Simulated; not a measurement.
Starting cell, P (space group R-3m):

```yaml
crystal:
  lattice:
    - [3.42805, 1.97918, 5.82947]
    - [0.00000, 1.97918, 5.82947]
    - [1.71402, -0.98959, 5.82947]
  atoms:
    - { symbol: P, position: [0.88313, 0.23375, 0.23375] }
    - { symbol: P, position: [0.38313, 0.23375, 0.23375] }
    - { symbol: P, position: [0.61687, 0.76625, 0.76625] }
    - { symbol: P, position: [0.11687, 0.76625, 0.76625] }
```

A phonon eigenvector at T = (0.5, 0.5, 0.5) is frozen into this cell: atom i moves by Q times the vector below, so Q is the largest atomic displacement, in Å. The cell is held. It is one choice among 2 degenerate patterns. (q is in reciprocal vectors of the primitive cell; the cell shown is doubled to hold the pattern.)

| atom | x | y | z |
|---|---|---|---|
| P1 | 0.000 | 1.000 | 0.000 |
| P2 | 0.000 | -1.000 | 0.000 |
| P3 | 0.000 | -1.000 | 0.000 |
| P4 | 0.000 | 1.000 | 0.000 |

Calculation: LDA (plane waves to 420 eV, PAW, scalar-relativistic). k mesh 16×16×16 (Γ-centred), Fermi-Dirac smearing 0.05 eV. Energies are smeared free energies. With partly filled bands, energies and forces of such displacements shift with the k mesh and the smearing. P was relaxed with its symmetry unable to fall. This structure of P comes from the Materials Project and wasn't matched to a measured cell, so whether it has been observed is unchecked; the measured ambient cells at hand have space group No. 13 or 64. The zero of ΔE is the undisplaced structure. The last digit holds for this mesh only.

```
Q (Å)    ΔE (meV/cell)
-------  -------------
-0.2800         2163.2
-0.2333         1507.8
-0.1867          970.8
-0.1400          547.8
-0.0933       withheld
-0.0467           60.9
0.0000             0.0
0.0467            60.9
0.0933        withheld
0.1400           547.8
0.1867           970.8
0.2333          1507.8
0.2800          2163.2
```

Question: Fit an even polynomial form (powers 2, 4, 6) to the given rows and predict ΔE at Q = 0.0933.

Answer: Least squares on the 11 given rows: ΔE = (28150)·Q² + (-10430)·Q⁴ + (42100)·Q⁶, in meV/cell with Q in Å; root-mean-square residual 0.32 meV/cell. At 0.0933 the fit gives 244.3 meV/cell; the calculation gives 243.6 meV/cell, so the interpolation is off by 0.7 (+0.3 %). The quadratic term alone would give 245.0 meV/cell.

(A displaced cell: forces are minus the slopes of the energy, force constants its curvatures, and phonons follow from these.)
